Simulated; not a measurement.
## Ba2Te under compression: one row to predict

The cell was found from a structure generator's guess, not taken from experiment.

The calculation used an electronic-structure code, DFT PBE, scalar-relativistic, plane waves, PAW. Cutoff 420 eV, Γ-centred 12×12×12 mesh (3-atom cell), Gaussian smearing of 0.10 eV, no spin polarisation.

```yaml
crystal:
  lattice:
    - [2.40409, 1.38800, 8.15807]
    - [-2.40409, 1.38800, 8.15807]
    - [0.00000, -2.77600, 8.15807]
  atoms:
    - { symbol: Ba, position: [0.75164, 0.75164, 0.75164] }
    - { symbol: Ba, position: [0.24836, 0.24836, 0.24836] }
    - { symbol: Te, position: [0.00000, 0.00000, 0.00000] }
```

The cell was set to several volumes, with shape and atoms relaxed at each where symmetry leaves them free. Pressure is positive in compression, and energies count from the lowest row. No row has a gap on its mesh.

| row | V (Å³/atom) | P (GPa) | ΔE (meV/atom) |
| --- | --- | --- | --- |
| 1 | 47.911 | 2.37 | 44.2 |
| 2 | 49.545 | 1.66 | 23.8 |
| 3 | 51.178 | ? | ? |
| 4 | 52.812 | 0.49 | 2.4 |
| 5 | 54.445 | 0.00 | 0.0 |
| 6 | 56.078 | -0.42 | 2.2 |
| 7 | 57.712 | -0.79 | 8.4 |
| 8 | 59.889 | -1.20 | 22.1 |

Task: Find B = −V·ΔP/ΔV from rows 4 and 6 and from rows 1 and 2, and from the two its slope B′ and its value B0 at zero pressure.

Result: Rows 4 and 6 give −(52.812 + 56.078)/2 × (-0.42 − (0.49))/(56.078 − 52.812) = 15.2 GPa at a mean pressure of 0.04 GPa. Rows 1 and 2 give −(47.911 + 49.545)/2 × (1.66 − (2.37))/(49.545 − 47.911) = 21.2 GPa at a mean pressure of 2.02 GPa. So B′ = (21.2 − 15.2)/(2.02 − (0.04)) = 3.03 and B0 = 15.2 − 3.03 × (0.04) = 15.1 GPa. A third-order Birch–Murnaghan fit to all the energies gives B0 = 15.0 GPa and B′ = 3.4.

Task: Estimate the pressure and energy of row 3.

Result: From row 5, V0 = 54.445 × (1 + (0.00)/15.1) = 54.445 Å³/atom. Murnaghan's form P = (B0/B′)·[(V0/V)^B′ − 1] gives (15.1/3.03) × [(54.445/51.178)^3.03 − 1] = 1.03 GPa; the computed pressure is 1.04 GPa, so the estimate is off by -0.01 GPa. The work of compression from row 4, with the mean of the two pressures, gives ΔE = 2.4 + (1.03 + 0.49)/2 × (52.812 − 51.178)/160.2 × 1000 = 10.2 meV/atom (1 eV/Å³ = 160.2 GPa); the computed value is 10.1 meV/atom.

Spin–orbit coupling, which can matter for Te, is left out. All volumes keep the k mesh of the relaxed cell. A later test with randomly moved atoms came back to the same energy, though modes that don't fit the test's cell weren't probed.

Wall-clock times with 3 atoms in the input, where recorded: PBE cell relaxation (2 runs), 19 s to 2.2 min each; PBE fixed-volume relaxation (7 runs), 73 s to 2.1 min each. They ran on one thread of Intel Xeon 6975P-C (Granite Rapids). Launch command: `dft run input.yaml --threads 1 --pin off --max-ram 2560MiB --backend cpu --events-out ev --progress --plain --runs-dir out`. This isn't a like-for-like benchmark. The hosts were shared with other jobs. The program was a development build.
